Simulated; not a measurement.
In r²SCAN in a plane-wave PAW code, LaAl$_{2}$Si$_{2}$ in the trigonal phase (P-3m1; La on 1a, Al on 2d, Si on 2d) relaxes to a = 4.226 Å, c = 7.041 Å. Its formation energy from the elements is -0.46 eV/atom, with no fitted shifts.

Electronic character: metallic (no gap).

The workflow started from a Materials Project entry (that database holds measured and hypothetical structures alike); the Crystallography Open Database copy checked does not list it. Its standing as an ambient phase is unchecked. Symmetry was held in the r²SCAN relaxation; its stability against distortions is not shown here. The references are the lowest solids computed at this level, not always the standard phases. Spin–orbit coupling is left out wherever it is not named.

Potentials: the earlier of the program's two PAW sets. The files were generated under PBE; for other functionals the program regenerates the frozen cores, and for LDA and PBEsol the local potential too.
